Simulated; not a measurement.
ZnInGaO4:
Space group R3m, hexagonal axes (No. 160); a = 3.315 Å, b = 3.315 Å, c = 25.752 Å, α = 90.00°, β = 90.00°, γ = 120.00°

```json
[
 {"atom": "Zn", "site": "3a", "symmetry": "3m", "x": "0.0000", "y": "0.0000", "z": "0.7813"},
 {"atom": "In", "site": "3a", "symmetry": "3m", "x": "0.0000", "y": "0.0000", "z": "0.9971"},
 {"atom": "Ga", "site": "3a", "symmetry": "3m", "x": "0.0000", "y": "0.0000", "z": "0.2129"},
 {"atom": "O", "site": "3a", "symmetry": "3m", "x": "0.0000", "y": "0.0000", "z": "0.7049"},
 {"atom": "O", "site": "3a", "symmetry": "3m", "x": "0.0000", "y": "0.0000", "z": "0.2888"},
 {"atom": "O", "site": "3a", "symmetry": "3m", "x": "0.0000", "y": "0.0000", "z": "0.8788"},
 {"atom": "O", "site": "3a", "symmetry": "3m", "x": "0.0000", "y": "0.0000", "z": "0.1363"}
]
```
(The calculation used a cell of 7 atoms; values per cell refer to that cell.)

Relaxed at zero pressure with PBEsol (plane waves, PAW).

Question: The volume is lowered by 9 % and shape and atoms relax at that volume. What pressure results, and how do the axes share the change?

Answer: 20.0 GPa; a -3.0 %, b -3.0 %, c -3.2 %; the energy rises by 60 meV/atom.

Question: The gap sampled on the k-mesh is 1.17 eV before. And after?

Answer: 1.54 eV.

Question: Give the new structure, with the polar c axis reversed (z → −z) relative to the listing above.

Answer: 
Space group R3m, hexagonal axes (No. 160); a = 3.2150 Å, b = 3.2150 Å, c = 24.9169 Å, α = 90.00°, β = 90.00°, γ = 120.00°

```
atom  site  symmetry       x       y       z
----  ----  --------  ------  ------  ------
Zn      3a        3m  0.0000  0.0000  0.2185
In      3a        3m  0.0000  0.0000  0.0026
Ga      3a        3m  0.0000  0.0000  0.7874
O       3a        3m  0.0000  0.0000  0.2945
O       3a        3m  0.0000  0.0000  0.7114
O       3a        3m  0.0000  0.0000  0.1211
O       3a        3m  0.0000  0.0000  0.8645
```

The phase is kept; no other phase was compared at this pressure.

The cell was relaxed with PBEsol under the symmetry of its start. Scalar-relativistic: spin–orbit coupling is off unless named, which matters more the heavier the elements.

Potentials: the earlier of the program's two PAW sets. The files were generated under PBE; for other functionals the program regenerates the frozen cores, and for LDA and PBEsol the local potential too.
